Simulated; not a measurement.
**Mg2NiSe3 and its competing phases**

Theory: DFT PBE, scalar-relativistic, plane waves, PAW. Settings: cutoff 420 eV, Γ-centred meshes spaced at most about 0.3 Å⁻¹, and about 0.25 Å⁻¹ or finer for metals (2π included), Gaussian smearing. Spin is collinear in cells that carry moments; the others ran without spin or lost their moments.

Formation energies are uncorrected and refer to the elements' standard structures at the same level.

These are static total energies at zero pressure. No Hubbard U is applied to the 3d shell of Ni. The reference form of Se is held partly by dispersion forces, which this level lacks. Another magnetic order may lie lower.


The candidate was reached from: Mg and Ni ordered on nickel arsenide sites.

```
Mg Ni Se
1.0
     3.83319    0.00000    0.00000
    -1.91660    3.31964    0.00000
     0.00000    0.00000   18.11139
Mg Ni Se
4 2 6
Direct
  0.00000 0.00000 0.58945
  0.00000 0.00000 0.23157
  0.00000 0.00000 0.76843
  0.00000 0.00000 0.41055
  0.00000 0.00000 0.07293
  0.00000 0.00000 0.92707
  0.33333 0.66667 0.67908
  0.33333 0.66667 0.00000
  0.33333 0.66667 0.32092
  0.66667 0.33333 0.85923
  0.66667 0.33333 0.14077
  0.66667 0.33333 0.50000
```

The lowest competing mixture at this composition:

| phase | space group | source | share of atoms | ΔE_f (eV/atom) |
| --- | --- | --- | --- | --- |
| MgSe | P6_3mc (No. 186) | Materials Project | 0.6667 | -1.261 |
| Ni3Se2 | R32 (No. 155) | COD | 0.1389 | -0.263 |
| Ni3Se4 | Fd-3m (No. 227) | Materials Project | 0.1944 | -0.307 |

Question: What are the hull's energy here, the candidate's formation energy and its margin?

Answer: The hull lies at -0.937 eV/atom, the weighted sum of the last column. The candidate has -0.847 eV/atom, which is at least 90 meV/atom above it. The candidate matches no cell in the subsets of the Crystallography Open Database and the Materials Project at hand. Whether it is a true minimum wasn't tested by phonons. It carries opposed moments near 0.8 μB on the magnetic atoms; signs in the order of the file 0 0 0 0 + − 0 0 0 0 0 0.
